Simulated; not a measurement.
A starting guess for MgS:

```
CELL_PARAMETERS angstrom
      0.00000     2.81737     2.81737
      2.81737     0.00000     2.81737
      2.81737     2.81737     0.00000
ATOMIC_POSITIONS crystal
  S  0.75000 0.75000 0.75000
  Mg 0.00000 0.00000 0.00000
```

### Question
What pressure does the unnamed program at the r²SCAN level (PAW) find here?

### Answer
0.9 GPa.

### Question
Cell and atoms are relaxed under the start's symmetry. What changes?

### Answer
The volume grows by 1.5 % and the energy changes by -1 meV/atom; space group F-43m. Structure at the end of this first relaxation, on a coarse k-mesh:
```
CELL_PARAMETERS angstrom
      0.00000     2.83092     2.83092
      2.83092     0.00000     2.83092
      2.83092     2.83092     0.00000
ATOMIC_POSITIONS crystal
  S  0.75000 0.75000 0.75000
  Mg 0.00000 0.00000 0.00000
```

A made-up cell: these elements were put on the sites of a structure type; the Crystallography Open Database copy checked does not list it. COD files the formula under space group No. 225, so this cell is another polymorph or a model. Its standing as an ambient phase is unchecked. The cell was relaxed with r²SCAN under the symmetry of its start; its stability against distortions is not shown here.

Potentials: the later of the program's two PAW sets.
